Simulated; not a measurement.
A distorted cell of hypothetical InSb (space group P3_121):

```xyz
6
Lattice="4.3571 0.0000 0.0000 -2.1786 3.7734 0.0000 0.0000 0.0000 10.6632" Properties=species:S:1:pos:R:3 pbc="T T T"
In    -0.9648     1.6710     1.7772
In     1.2138     2.1023     5.3316
In     1.9295     0.0000     8.8860
Sb    -1.0081     1.7460     7.1088
Sb     1.1705     2.0273     0.0000
Sb     2.0162     0.0000     3.5544
```

Calculation: PBEsol (plane waves to 420 eV, PAW, scalar-relativistic). k mesh 12×12×5 (Γ-centred), Fermi-Dirac smearing 0.05 eV. E stands for the smeared free energy. Compression counts positive. As the atoms are clamped, bonds stretch with the cell, which overstates energies and stresses. With partly filled bands, the response to shear is sensitive to the k mesh, so small differences along c/a are uncertain. At this level the relaxed cell of this phase is a semimetal, its bands overlapping by about 0.33 eV. InSb was placed on the given prototype; in this space group it isn't among the measured cells at hand, so it is a hypothetical phase, unless it forms under other conditions; the measured ambient cells at hand have space group No. 216. InSb was relaxed with its symmetry unable to fall. Spin-orbit coupling is left out, though Sb is heavy.

What is the stress tensor (GPa)?


```
    3.0      0.0      0.0
    0.0      3.0      0.0
    0.0      0.0     -0.4
```
The pressure, a third of the trace, is 1.9 GPa.

It is the relaxed cell deformed to V/V₀ = 0.960, (c/a)/(c/a)₀ = 1.120, c along z, fractional positions held. What is its energy relative to the relaxed cell?

33 meV/atom.

(Under strain, the slope of the energy per volume gives the stress and its curvature an elastic modulus.)
